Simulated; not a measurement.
Values for one crystal, relaxed and computed with r²SCAN (plane waves, PAW); other levels are named.

| Item | Result |
|---|---|
| Volume per atom | 25.42 Å³ |
| Band gap | 1.63 eV (direct) |
| Formation energy from the elements (no fitted shifts) | -0.81 eV/atom |
| Conduction-band minimum | at Γ |
| Valence-band maximum | at Γ |

Problem. Which compound is it?
A. TeO2, P2_12_12_1 (Te on 4a, O on 4a, O on 4a)
B. PtS, P4_2/mmc (Pt on 2c, S on 2e)
C. CdS, wurtzite
D. CdSe, wurtzite

Solution. C, CdS, wurtzite

Space group P6_3mc (wurtzite). The r²SCAN relaxation kept the symmetry of its start. The references are the lowest solids computed at this level, not always the standard phases. Spin–orbit coupling is left out wherever it is not named.

Potentials: the earlier of the program's two PAW sets.
